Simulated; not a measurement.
2 cells of MnAu

DFT with all electrons, full-potential LAPW; PBE, scalar-relativistic, point nuclei, basis target 0.025 meV an atom. Zone sampling is far from converged. Open d or f shells end in the lowest state reached from this start, which needn't be the ground state. Atoms are numbered as listed.

Cell A: MnAu in a typed cell, space group P4mm, 16.31 Å³ an atom. Sampling: 3×3×3 Γ-centred k-points, Fermi–Dirac smearing of 0.1 eV. Collinear spin, started from 4, 0 μB on the atoms as listed.

Lattice vectors (Å):
```
3.1494 0.0000 0.0000
0.0000 3.1494 0.0000
0.0000 0.0000 3.2890
```

```json
{"atom": "Mn1", "x": "0.0000", "y": "0.0000", "z (fractional)": "0.0000"}
{"atom": "Au2", "x": "0.5000", "y": "0.5000", "z (fractional)": "0.5212"}
```

Cell B: MnAu in a typed cell, space group P4mm, 16.64 Å³ an atom. Sampling: 3×3×3 Γ-centred k-points, Fermi–Dirac smearing of 0.1 eV. Collinear spin, started from 4, 0 μB on the atoms as listed.

```xyz
2
Lattice="3.1705 0.0000 0.0000 0.0000 3.1705 0.0000 0.0000 0.0000 3.3110" Properties=species:S:1:pos:R:3 pbc="T T T"
Mn    0.0000    0.0000    0.0000
Au    1.5852    1.5852    1.7257
```

**Question.** Order the cells by pressure, lowest first, and give each cell's largest force.

**Answer.** B: -2.15 GPa, 0.30 eV/Å; A: -0.71 GPa, 0.32 eV/Å.

In full, cell A:

Forces in eV/Å:
```
Mn1  0.000  0.000  0.321
Au2  0.000  0.000 -0.321
```

Stress tensor (GPa, compression positive), pressure -0.71 GPa:
```
-3.22  0.00  0.00
 0.00 -3.22  0.00
 0.00  0.00  4.32
```

Absolute spin moment 3.81 μB a cell, net 3.59; in the spheres Mn1 3.55.

In full, cell B:

Forces (eV/Å): Mn1 (0.000, 0.000, 0.300); Au2 (0.000, 0.000, -0.300).

Stress tensor (GPa, compression positive), pressure -2.15 GPa:
```
-4.94  0.00  0.00
 0.00 -4.94  0.00
 0.00  0.00  3.42
```

Absolute spin moment 3.90 μB a cell, net 3.70; in the spheres Mn1 3.64.

Timing: of two timed runs behind this (PBE single point; inputs of 2 atoms), the shorter took 55 s of wall time and the longer 58 s, on one thread (processor not recorded). Launch command: `dft run in.yaml --backend cpu --pin off --plain --threads 1 --events-out e.ndjson --runs-dir o`. The hosts were shared with other jobs. The program was a development build.
